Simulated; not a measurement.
FeS2:
Space group Pnnm (No. 58); a = 4.3345 Å, b = 5.2943 Å, c = 3.3198 Å, α = β = γ = 90.00°

```json
[
 {"atom": "Fe", "site": "2a", "symmetry": "..2/m", "x": "0.0000", "y": "0.0000", "z": "0.0000"},
 {"atom": "S", "site": "4g", "symmetry": "..m", "x": "0.2078", "y": "0.3739", "z": "0.0000"}
]
```

Relaxed at zero pressure with LDA in a plane-wave PAW code.

Q: The volume is lowered by 3 % and shape and atoms relax at that volume. What pressure results, and how do the axes share the change?

A: 6.0 GPa; a -1.1 %, b -0.9 %, c -1.0 %; the energy rises by 7 meV/atom.

Q: Give the new structure.

A: 
Space group Pnnm (No. 58); a = 4.2853 Å, b = 5.2447 Å, c = 3.2880 Å, α = β = γ = 90.00°

```tsv
atom	site	symmetry	x	y	z
Fe	2a	..2/m	0.0000	0.0000	0.0000
S	4g	..m	0.2069	0.3740	0.0000
```

The phase is kept; no other phase was compared at this pressure.

The cell was relaxed with LDA under the symmetry of its start; phonons on a q-mesh show no instability. The run is not spin-polarised.

Potentials: the later of the program's two PAW sets.
